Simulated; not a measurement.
With r²SCAN in a plane-wave PAW code, B$_{6}$P in the trigonal phase (R-3m; B on 18h, B on 18h, P on 6c) relaxes to a = 5.980 Å, c = 11.830 Å. Its formation energy from the elements is -0.33 eV/atom, with no fitted shifts.

The Kohn–Sham gap is 2.67 eV (indirect). The valence maximum lies at T and the conduction minimum at L (3 equivalent valleys). The screened hybrid HSE06 puts the gap at 3.22 eV. Electrons at the band edge weigh 0.19, 0.52, 1.0 mₑ (principal values). The hole mass is 0.32, 1.0, 1.0 mₑ (principal values).

The bulk modulus is 206 GPa. Bader charges are B +0.13, P -0.79 e.

The first step of the workflow began from a Materials Project structure, measured or hypothetical; the Crystallography Open Database copy checked does not list it. Its standing as an ambient phase is unchecked. Symmetry was held in the r²SCAN relaxation; its stability against distortions is not shown here. The references are the lowest solids computed at this level, not always the standard phases.

Potentials: the later of the program's two PAW sets.
